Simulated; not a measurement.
With PBEsol in a plane-wave PAW code, HfO$_{2}$ in the tetragonal phase (P4_2/nmc; Hf on 2a, O on 4d) relaxes to a = 3.567 Å, c = 5.167 Å. Its formation energy from the elements is -3.47 eV/atom, with no fitted shifts.

It is gapped at this level: 4.57 eV (indirect). The valence maximum lies at A and the conduction minimum at Γ. The screened hybrid HSE06 puts the gap at 6.34 eV. Gap from PBEsol with spin–orbit coupling: 4.57 eV. The electron mass is 0.80, 0.80, 1.00 mₑ (principal values).

The bulk modulus is 193 GPa. The relaxed-ion elastic constants in GPa are C11 = 387, C12 = 240, C13 = 73.3, C33 = 321, C44 = 24.0, C66 = 179. The elastic constants imply a Debye temperature near 384 K. Perturbation theory gives ε∞ = 5.35 (xx = yy), 4.85 (zz). Born charges are Hf +5.32, O -2.66 e.

This is a known high-temperature phase of the composition, computed here at zero pressure and temperature. Symmetry was held in the PBEsol relaxation; whether a distortion lowers the energy is not shown. No spin polarisation was allowed. The references are the lowest solids computed at this level, not always the standard phases (solids in place of the gases). Scalar-relativistic: spin–orbit coupling is off unless named, which matters more the heavier the elements.

Potentials: the earlier of the program's two PAW sets. The files were generated under PBE; for other functionals the program regenerates the frozen cores, and for LDA and PBEsol the local potential too.
